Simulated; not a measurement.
Consider the following.

MgTe:
```cif
data_MgTe
_chemical_formula_sum 'Mg1 Te1'
_space_group_name_H-M_alt 'P 1'
_space_group_IT_number 1
_cell_length_a 4.14397
_cell_length_b 4.14397
_cell_length_c 3.75564
_cell_angle_alpha 90.000
_cell_angle_beta 90.000
_cell_angle_gamma 120.000
loop_
_space_group_symop_operation_xyz
  'x, y, z'
loop_
_atom_site_label
_atom_site_type_symbol
_atom_site_fract_x
_atom_site_fract_y
_atom_site_fract_z
_atom_site_occupancy
Mg1 Mg 0.00000 0.00000 0.00000 1
Te1 Te 0.66667 0.33333 0.50000 1
```

This is the PBE-relaxed structure.

Problem. All from PBE in a plane-wave PAW code, unless another level is named. Give the electronic character.

Solution. metallic (no gap).

Problem. Predict the density of states at the Fermi level.

Solution. 0.35 states/eV per atom (mean over ±0.08 eV).

Problem. Give the formation energy from the elements (no fitted shifts).

Solution. -0.60 eV/atom.

Space group P-6m2. The cell is a constructed one: a structure type filled with these elements; neither database checked (COD, Materials Project) lists it. COD files the formula under space group No. 186, so this cell is another polymorph or a model. Whether it is the stable phase at ambient conditions was not checked. The PBE relaxation kept the symmetry of its start; whether a distortion lowers the energy is not shown. The references are the lowest solids computed at this level, not always the standard phases. Scalar-relativistic: spin–orbit coupling is off unless named, which matters more the heavier the elements.

Potentials: the later of the program's two PAW sets.
